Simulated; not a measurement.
AlN:
```cif
data_Al4N4
_chemical_formula_sum 'Al4 N4'
_space_group_name_H-M_alt 'P42/mnm'
_space_group_IT_number 136
_space_group_name_Hall '-P 4n 2n'
_cell_length_a 5.29389
_cell_length_b 5.29389
_cell_length_c 3.10871
_cell_angle_alpha 90.000
_cell_angle_beta 90.000
_cell_angle_gamma 90.000
loop_
_atom_site_label
_atom_site_type_symbol
_atom_site_symmetry_multiplicity
_atom_site_Wyckoff_symbol
_atom_site_fract_x
_atom_site_fract_y
_atom_site_fract_z
_atom_site_occupancy
Al1 Al 4 g 0.17714 0.17714 0.50000 1
N1 N 4 f 0.31530 0.31530 0.00000 1
```

Relaxed with PBEsol.

Give the optical modes at the zone centre with their infrared activity from DFPT, plane-wave PAW PBEsol.

Transverse frequencies, without the LO–TO term; a row sums one degenerate level.

```csv
ω (cm⁻¹),degeneracy,IR ((D/Å)²/amu),activity,symmetry
142,1,0.00,IR-inactive,B1g
209,2,0.00,IR-inactive,Eg
335,1,0.00,IR-inactive,B1u
397,1,0.00,IR-inactive,A1g
402,1,0.00,IR-inactive,A2g
465,2,9.51,IR,Eu
470,1,0.00,IR-inactive,B1g
574,1,0.00,IR-inactive,B2g
589,2,68.57,IR,Eu
613,1,0.00,IR-inactive,A2g
693,2,55.03,IR,Eu
698,2,0.00,IR-inactive,Eg
716,1,0.00,IR-inactive,B1u
723,1,63.15,IR,A2u
749,1,0.00,IR-inactive,A1g
804,1,0.00,IR-inactive,B2g
```

How high does the top mode go among those that the LO–TO term moves?

879 cm⁻¹ for q along x, 879 cm⁻¹ for q along y, 937 cm⁻¹ for q along z.

Space group P4_2/mnm. The start of the workflow was typed in or built on a structure type; neither database checked (COD, Materials Project) lists it. It is not the phase usual at ambient conditions (space group No. 186, 216). The PBEsol relaxation kept the symmetry of its start; its stability against distortions is not shown here.

Potentials: the earlier of the program's two PAW sets. The files were generated under PBE; for other functionals the program regenerates the frozen cores, and for LDA and PBEsol the local potential too.
